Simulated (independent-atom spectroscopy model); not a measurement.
## Photoelectron survey of Cs₂Hg₃I₈O

Material: Cs₂Hg₃I₈O, density 4.898 g/cm³ (from a DFT-relaxed cell). Simulated survey. Each area is atoms × Dirac-Hartree-Slater cross section × dipole angular factor (unpolarised light) × TPP-2M mean free path, with flat transmission and tabulated elemental binding energies, so there are no chemical shifts. The TPP-2M gap parameter is set to 0, which shortens the paths if the solid is an insulator. Listed are full shells bound by more than 14 eV, with kinetic energy above 150 eV and area above 1 % of the strongest (a doublet is listed only if both partners pass the cuts on binding and kinetic energy, and then whole if its stronger partner passes 1 %); Auger lines and the 2s levels of N, O and F are left out, and shallow levels are bands in real solids.

Conditions: photon energy 1486.7 eV, 54.7° between source and analyser.

Peaks as binding energy (eV) (assignment, relative intensity): 48.9 (I 4d5/2, 18.4), 50.6 (I 4d3/2, 12.8), 64.5 (Hg 5p3/2, 3.3), 77.5 (Cs 4d5/2, 5.8), 79.8 (Cs 4d3/2, 4.0), 83.1 (Hg 5p1/2, 1.3), 99.9 (Hg 4f7/2, 29.0), 104.0 (Hg 4f5/2, 22.7), 123.0 (I 4p, 24.2), 127.0 (Hg 5s, 1.4), 161.3 (Cs 4p3/2, 4.5), 172.4 (Cs 4p1/2, 2.2), 186.0 (I 4s, 6.7), 232.3 (Cs 4s, 1.8), 358.8 (Hg 4d5/2, 28.8), 378.2 (Hg 4d3/2, 19.4), 532.0 (O 1s, 2.0), 576.6 (Hg 4p3/2, 12.3), 619.3 (I 3d5/2, 100.0), 630.8 (I 3d3/2, 68.5), 680.2 (Hg 4p1/2, 3.9), 726.6 (Cs 3d5/2, 27.3), 740.5 (Cs 3d3/2, 18.6), 802.2 (Hg 4s, 3.2), 875.0 (I 3p3/2, 42.6), 931.0 (I 3p1/2, 18.9), 1003.0 (Cs 3p3/2, 9.8), 1071.0 (Cs 3p1/2, 4.1), 1072.0 (I 3s, 11.0), 1211.0 (Cs 3s, 2.2).
